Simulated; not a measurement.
A starting guess for TiO2:

```yaml
crystal:
  lattice:
    - [-1.89250, 1.89250, 4.75700]
    - [1.89250, -1.89250, 4.75700]
    - [1.89250, 1.89250, -4.75700]
  atoms:
    - { symbol: Ti, position: [0.50000, 0.50000, 0.00000] }
    - { symbol: Ti, position: [0.25000, 0.75000, 0.50000] }
    - { symbol: O, position: [0.29190, 0.29190, 0.00000] }
    - { symbol: O, position: [0.04190, 0.54190, 0.50000] }
    - { symbol: O, position: [0.45810, 0.95810, 0.50000] }
    - { symbol: O, position: [0.70810, 0.70810, 0.00000] }
```

### Question
What pressure and largest force component does PBEsol (plane waves, PAW) find here?

### Answer
-1.1 GPa and 0.01 eV/Å.

### Question
Cell and atoms are relaxed under the start's symmetry. What changes?

### Answer
The volume shrinks by 0.4 % and the energy changes by 0 meV/atom; space group I4_1/amd. Structure at the end of this first relaxation, on a 9×9×9 k-mesh:
```yaml
crystal:
  lattice:
    - [-1.88488, 1.88488, 4.77591]
    - [1.88488, -1.88488, 4.77591]
    - [1.88488, 1.88488, -4.77591]
  atoms:
    - { symbol: Ti, position: [0.50000, 0.50000, 0.00000] }
    - { symbol: Ti, position: [0.25000, 0.75000, 0.50000] }
    - { symbol: O, position: [0.29247, 0.29247, 0.00000] }
    - { symbol: O, position: [0.04247, 0.54247, 0.50000] }
    - { symbol: O, position: [0.45753, 0.95753, 0.50000] }
    - { symbol: O, position: [0.70753, 0.70753, 0.00000] }
```

Symmetry was held in the PBEsol relaxation. No spin polarisation was allowed.

Potentials: the later of the program's two PAW sets.
